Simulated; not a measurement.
# Property card for ZrSe2

ZrSe₂:
```
ZrSe2
1.0
    0.00000     3.28044     3.28044
    3.28044     0.00000     3.28044
    3.28044     3.28044     0.00000
Zr Se
1 2
Direct
  0.00000   0.00000   0.00000
  0.25000   0.25000   0.25000
  0.75000   0.75000   0.75000
```

Space group Fm-3m (No. 225), fluorite; conventional cell a = 6.5609 Å, b = 6.5609 Å, c = 6.5609 Å, α = 90.00°, β = 90.00°, γ = 90.00°.

Method: DFT-HSE06 with PAW potentials. The cell and atoms are relaxed at this level. Other levels are named where they apply.

### Cell and energy

- Volume per atom = 23.53 Å³
- Density = 5.86 g/cm³

### Electronic structure

Electronic character: no gap, with almost no states at the Fermi level (zero-gap or semimetallic)

### Mechanics

* **Bulk modulus (Birch–Murnaghan fit)**: 93.1 GPa
* **Pressure derivative B′**: 4.1

### Charges

Bader charges: Zr +2.08, Se -1.04 e

The cell is a constructed one: a structure type filled with these elements; neither database checked (COD, Materials Project) lists it. COD files the formula under space group No. 164, so this cell is another polymorph or a model. Its standing as an ambient phase is unchecked. The HSE06 relaxation kept the symmetry of its start; whether a distortion lowers the energy is not shown. No spin polarisation was allowed. The hybrid run found no gap, on a coarse k-mesh. Spin–orbit coupling is left out wherever it is not named.

Potentials: the later of the program's two PAW sets.
